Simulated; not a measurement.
An unnamed-code run. Input:

Unnamed-code input:
```yaml
crystal:
  lattice:
    - [0.0, 2.8659451564, 2.8659451564]
    - [2.8659451564, 0.0, 2.8659451564]
    - [2.8659451564, 2.8659451564, 0.0]
  atoms:
    - { symbol: Zn, position: [0.0, 0.0, 0.0] }
    - { symbol: Se, position: [0.75, 0.75, 0.75] }
kpoints:
  mp_grid: { grid: [8, 8, 8] }
basis: { xc_grid: 2 }
hamiltonian:
  xc: pbe
  pseudopotentials: { kind: paw }
scf:
  occupations: { method: gaussian, width: 0.01 }
relax:
  f_tol: 0.01
  max_steps: 60
  cell: { stress_tol: 0.008 }
output: { eigenvalues: true }
```

Output (shortened):

```
Relaxation: its limit of steps is 60 (relax.max_steps)
Pseudopotentials: kind: paw
Pseudopotential: Zn, paw, valence charge 12
Pseudopotential: Se, paw, valence charge 16
Functional definition: PBE
Crystal: 2 atoms, lattice volume = 47.080 Å³
Basis set: ecut = 420 eV, 941 PW (Γ), exchange–correlation on 60×60×60 points (8 copies of the dense FFT grid, shifted against one another)
Bands: 18, of which v1, the nominal top of the filled ones, is band 14 counted from 1 (13 counted from 0)
Symmetry: 24 space group operations
Space group: F-43m (ITA 216), of the structure as read, at distance tolerance 3.6e-5 Å
k-points: 29 of 512 (time reversal used)
Initial wavefunctions: pseudopotential atomic-orbital guess
Eigensolver: davidson
Functional: x = pbe(κ = 0.804, μ = 0.2195149727645171), c = pbe(β = 0.06672455060314922)
SCF iter   1: F=—  HF=-8789.536567 eV  |F-HF|=—  |Δ(HF+E_count)|=         —  Δρ=7.92e-4  dr2=4.93e-4  ethr=1.77e-3  ⟨swp⟩=6.1  Hψ=2656  notcnv=0
all-band conjugate gradients solve this SCF's bands
preconditioner: auto → none
SCF iter   2: F=—  HF=-8789.536330 eV  |F-HF|=—  |Δ(HF+E_count)|=   2.37e-4  Δρ=4.00e-4  dr2=3.92e-5  ethr=1.76e-6  ⟨swp⟩=2.1  Hψ=1053  notcnv=0
SCF iter   3: F=—  HF=-8789.536352 eV  |F-HF|=—  |Δ(HF+E_count)|=   2.18e-5  Δρ=1.84e-4  dr2=1.06e-5  ethr=1.40e-7  ⟨swp⟩=2.0  Hψ=800  notcnv=0
SCF iter   4: F=—  HF=-8789.536355 eV  |F-HF|=—  |Δ(HF+E_count)|=   2.61e-6  Δρ=7.74e-5  dr2=1.26e-6  ethr=3.79e-8  ⟨swp⟩=2.0  Hψ=754  notcnv=0
iter 5 did not close the SCF: its close was put off for the readings that it lacked (scf_convergence_deferred on its scf_iter line)
SCF iter   5: F=-8789.536360 eV  HF=-8789.536360 eV  |F-HF|=7.67e-8  |Δ(HF+E_count)|=   5.00e-6  Δρ=8.32e-6  dr2=2.81e-8  ethr=4.50e-9  ⟨swp⟩=2.0  Hψ=785  notcnv=0
SCF iter   6: F=-8789.536360 eV  HF=-8789.536360 eV  |F-HF|=2.06e-9  |Δ(HF+E_count)|=   9.28e-8  Δρ=2.76e-6  dr2=2.71e-9  ethr=1.00e-10  ⟨swp⟩=2.9  Hψ=1909  notcnv=0
SCF 1 converged in 6 iterations: F = -8789.536360 eV  dr2 = 2.71e-9
relax step   1: F+E_penalty+E_count = -8789.53635982 eV  Δ(F+E_penalty+E_count) = +0.000e0 eV  max|allowed force component| = 1.388e-16 eV/Å  Δτ_max = 0.0000 Å  P = +0.028 GPa  Ω = 47.080 Å³  (6 SCF iters, dr2 threshold 1.00e-7 eV, accepted)
density extrapolation: transplant  |δρ|_rms = 3.522e-2 e/Å³  SAD shift = 5.795e-4 e/Å³
Crystal: 2 atoms, lattice volume = 47.098 Å³
Initial density: handed on by an earlier stage of this run
Initial wavefunctions: those handed on with the density
iter 1 solved again at ethr=3.76e-10 eV; its pass at ethr=3.10e-3 eV (dr2=1.05e-7 eV) is discarded
SCF iter   1: F=—  HF=-8789.536359 eV  |F-HF|=—  |Δ(HF+E_count)|=         —  Δρ=1.29e-5  dr2=1.01e-7  ethr=3.76e-10  ⟨swp⟩=2.0  Hψ=2909  notcnv=0
preconditioner: auto → none
SCF iter   2: F=—  HF=-8789.536356 eV  |F-HF|=—  |Δ(HF+E_count)|=   2.67e-6  Δρ=8.38e-6  dr2=2.07e-8  ethr=3.62e-10  ⟨swp⟩=2.0  Hψ=692  notcnv=0
SCF iter   3: F=—  HF=-8789.536356 eV  |F-HF|=—  |Δ(HF+E_count)|=   5.07e-9  Δρ=2.79e-6  dr2=4.52e-9  ethr=7.38e-11  ⟨swp⟩=2.0  Hψ=754  notcnv=0
SCF iter   4: F=-8789.536356 eV  HF=-8789.536356 eV  |F-HF|=2.78e-10  |Δ(HF+E_count)|=  4.38e-10  Δρ=1.54e-6  dr2=5.73e-10  ethr=7.23e-12  ⟨swp⟩=4.2  Hψ=1806  notcnv=0
SCF 2 converged in 4 iterations: F = -8789.536356 eV  dr2 = 5.73e-10
relax step   2: F+E_penalty+E_count = -8789.53635608 eV  Δ(F+E_penalty+E_count) = +3.740e-6 eV  max|allowed force component| = 4.568e-17 eV/Å  Δτ_max = 0.0000 Å  P = +0.007 GPa  Ω = 47.098 Å³  energy of the carried Pulay correction = -5.725e-6 eV  (4 SCF iters, dr2 threshold 2.02e-9 eV, accepted)
Crystal: 2 atoms, lattice volume = 47.098 Å³
Initial wavefunctions: pseudopotential atomic-orbital guess (no wavefunctions were taken with the density)
iter 1 solved again at ethr=6.41e-8 eV; its pass at ethr=3.10e-3 eV (dr2=1.80e-5 eV) is discarded
SCF iter   1: F=—  HF=-8789.536359 eV  |F-HF|=—  |Δ(HF+E_count)|=         —  Δρ=1.70e-6  dr2=6.43e-10  ethr=6.41e-8  ⟨swp⟩=2.8  Hψ=3878  notcnv=0
preconditioner: auto → none
SCF iter   2: F=—  HF=-8789.536356 eV  |F-HF|=—  |Δ(HF+E_count)|=   2.83e-6  Δρ=5.18e-7  dr2=7.46e-11  ethr=2.30e-12  ⟨swp⟩=3.1  Hψ=1172  notcnv=0
SCF iter   3: F=—  HF=-8789.536356 eV  |F-HF|=—  |Δ(HF+E_count)|=  2.91e-11  Δρ=3.09e-7  dr2=3.16e-11  ethr=2.66e-13 (applied; sched 1.00e-12)  ⟨swp⟩=2.0  Hψ=754  notcnv=0
SCF iter   4: F=—  HF=-8789.536356 eV  |F-HF|=—  |Δ(HF+E_count)|=  3.82e-11  Δρ=1.38e-7  dr2=1.43e-11  ethr=1.13e-13 (applied; sched 1.00e-12)  ⟨swp⟩=2.0  Hψ=783  notcnv=0
SCF iter   5: F=—  HF=-8789.536356 eV  |F-HF|=—  |Δ(HF+E_count)|=  1.82e-12  Δρ=4.65e-8  dr2=1.48e-12  ethr=5.11e-14 (applied; sched 1.00e-12)  ⟨swp⟩=2.7  Hψ=855  notcnv=0
SCF iter   6: F=-8789.536356 eV  HF=-8789.536356 eV  |F-HF|=1.82e-12  |Δ(HF+E_count)|=    0.00e0  Δρ=1.45e-8  dr2=1.32e-13  ethr=1.00e-12  ⟨swp⟩=4.1  Hψ=1873  notcnv=0
SCF 3 converged in 6 iterations: F = -8789.536356 eV  dr2 = 1.32e-13
relax step   3: F+E_penalty+E_count = -8789.53635608 eV  Δ(F+E_penalty+E_count) = -3.693e-10 eV  max|allowed force component| = 2.024e-17 eV/Å  Δτ_max = 0.0000 Å  P = +0.007 GPa  Ω = 47.098 Å³  stress off target by 6.94e-3 GPa  SCF on the basis re-selected at this cell (its energy is not comparable with the rows above)  (6 SCF iters)
basis re-selected at this cell: Δ(F+E_penalty+E_count) = -3.693e-10 eV, ΔP = +0.000 GPa vs the last step
the relaxation is at rest under the 24 symmetry operations that the run kept from its start: a minimum is not shown …
SCF converged after 6 iterations
Stability not checked (too_few_readings)
Free energy (F): -8789.536356 eV
Harris-Foulkes:  -8789.536356 eV  (|F-HF|=1.82e-12)
Internal energy: -8789.536356 eV  (E = F + TS)
E sigma→0 (E₀):  -8789.536356 eV
Fermi energy:    6.894431 eV
--- Per-component energies (eV) ---
  E_band       = -391.724692
  E_kinetic    = 249.337765
  E_local      = -4442.163548  (includes V_loc(G=0)·N_el)
  E_nonlocal   = 18.691702
  E_hartree    = 2055.479488
  E_xc         = -241.029204
  E_vxc        = -149.655118  (∫ρ·V_xc dr)
  E_paw        = -3739.770343  (= ΣΔE_a)
  E_vpaw       = -178.893535  (= ΣTr[D̂ρ^β])
  E_aug_tail   = -0.000934  (compensation charges beyond the density's cutoff)
  E_ewald      = -2690.081282
  E_smearing   =  0.000000  (= −TS)
  E_closure    =  0.000000  (closes the sum)
  Σ components = -8789.536356   (vs F -8789.536356, Δ=0.00e0)
  [band-id]    e_kinetic+e_local+e_nonlocal+2·e_hartree+e_vxc+e_vpaw+e_augmentation_tail = -391.724692   (vs E_band -391.724692, Δ=-9.16e-7)
--- Forces (eV/Å), atoms counted from 1 ---
  atom   1  Zn     0.00000000     0.00000000     0.00000000
  atom   2  Se     0.00000000     0.00000000     0.00000000
  max |Σ_I F_I| component: 2.78e-17 eV/Å
--- Stress (GPa, compression-positive) ---
        0.006942       0.000000       0.000000
        0.000000       0.006942       0.000000
        0.000000       0.000000       0.006942
  P = ⅓ Tr σ = 0.0069 GPa (0.069 kbar)
  The stress holds the Pulay correction. Without it, at fixed plane waves, as pw.x and ABINIT print it: P = -0.0441 GPa
  The stress includes an estimate of the error left by incomplete SCF convergence (largest component  0.0000 GPa; it does not cover the PAW one-centre terms).
--- Band table (eV; the first three rows and the last of 29) ---
  k-point 0: bands = ["-40.4639", "-40.4639", "-40.4639", "-40.4601", "-40.4601", "-6.7303", "-0.1040", "-0.1040", "-0.1040", "0.2366", "0.2366", "6.3180", "6.3180", "6.3180", "7.4708", "12.1372", "12.1372", "12.1372"]
  k-point 1: bands = ["-40.4639", "-40.4639", "-40.4639", "-40.4601", "-40.4601", "-6.6362", "-0.0951", "-0.0893", "-0.0893", "0.2354", "0.2354", "5.0226", "6.1756", "6.1756", "8.4657", "12.0531", "12.3794", "12.3794"]
  k-point 2: bands = ["-40.4639", "-40.4639", "-40.4639", "-40.4601", "-40.4601", "-6.3928", "-0.0571", "-0.0571", "-0.0369", "0.2368", "0.2368", "3.3598", "5.8696", "5.8696", "8.9758", "12.7470", "12.7470", "12.7870"]
  k-point 28: bands = ["-40.4639", "-40.4638", "-40.4636", "-40.4601", "-40.4600", "-5.7463", "0.0110", "0.0858", "0.2090", "0.2107", "0.5101", "1.7994", "3.6955", "3.8132", "11.7116", "11.8013", "13.2109", "14.0343"]
  band table: 18 of 18 bands, residual norms ≤ 1.0e-3 eV
--- Relaxed structure (2 steps of the walk, 2 accepted, 1 SCFs on fresh bases) ---
  F+E_penalty+E_count = -8789.53635608 eV   max|allowed force component| = 2.024e-17 eV/Å   (the final SCF, on the basis selected at the relaxed cell)
to start a new deck from the relaxed geometry:
  cell:  # Å, volume = 47.0977 Å³
    - [0.0, 2.866310355874, 2.866310355874]
    - [2.866310355874, 0.0, 2.866310355874]
    - [2.866310355874, 2.866310355874, 0.0]
  atoms:
    - { symbol: Zn, position: [0.0, 0.0, 0.0] }
    - { symbol: Se, position: [0.7499999999999999, 0.7499999999999999, 0.7499999999999999] }
```

Cost: roughly 10 core-seconds on shared cores.

The cell was relaxed with PBE under the symmetry of its start. Scalar-relativistic: spin–orbit coupling is off unless named, which matters more the heavier the elements.

Potentials: the later of the program's two PAW sets.

The unnamed code is a plane-wave DFT program.
